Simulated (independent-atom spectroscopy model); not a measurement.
CaPb: microprobe k-ratios

Material: CaPb, density 6.976 g/cm³ (from a DFT-relaxed cell). Simulated microprobe data: single-scattering Monte Carlo (8000 tracks, Dirac elastic cross sections, Joy-Luo stopping), k-ratios against notional pure-element standards, absorption on the way out, no fluorescence or Coster-Kronig feeding. H to Be give no line.

Beam 10 keV at normal incidence, take-off angle 40°.

```tsv
line	mass share (%)	k-ratio	k / mass fraction	escaping fraction	mean depth (nm)
Ca Kα	16.2	0.199	1.23	0.86	110
Pb Mα	83.8	0.768	0.92	0.89	130
```

Run: 0.24 s of CPU time on 1 thread of Intel(R) Xeon(R) Processor @ 2.60GHz (shared host), peak memory 0.87 GiB. The time includes the standards where they had not yet been cached.
